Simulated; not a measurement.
YSc (P-6m2), the program, DFT, PBE, PAW with the program's default frozen-core files, scalar-relativistic.

Command: `dft run input.yaml --threads 1 --pin off --max-ram 3072MiB --backend cpu --events-out ev --progress --plain --runs-dir out`

```yaml
crystal:
  lattice:
    - [3.5201658294, 0.0, 0.0]
    - [-1.7600829147, 3.0485530338, 0.0]
    - [0.0, 0.0, 5.40411622]
  atoms:
    - { symbol: "Y", position: [0.0, 0.0, 0.0], spin: 18.5 }
    - { symbol: Sc, position: [0.3333333333, 0.6666666667, 0.5], spin: 18.5 }
magnetization:
  spin_polarized: true
  initial_magnetization: 37.0
  spin_locking: { lock_magnetization: hard }
kpoints:
  mp_grid: { grid: [11, 11, 6] }
scf:
  occupations: { method: fermi_dirac, width: 0.05 }
  max_iter: 60
  lower_state_search: "off"
hamiltonian:
  xc: pbe
  pseudopotentials: { kind: paw }
output:
  forces: true
  stress: true
  eigenvalues: true
```

**Question.** How does this run end?

**Answer.** The input was rejected before any iteration. 
```
Error: inconsistent input (magnetization.initial_magnetization, magnetization.spin_locking.lock_magnetization): the lock holds the spin channels at N_up = (N_el + M)/2 = 29.5 and N_down = (N_el − M)/2 = -7.5 electrons (N_el = 22, M = 37) — |M| > N_el leaves a channel with a negative electron count; set |initial_magnetization| ≤ N_el
```

The run behind this (2 atoms in its input) lasted 0.07 s of wall time on one thread of Arm Neoverse V1, with a peak memory of 0.074 GiB. The host was shared, so the time is rough. The program was a development build.
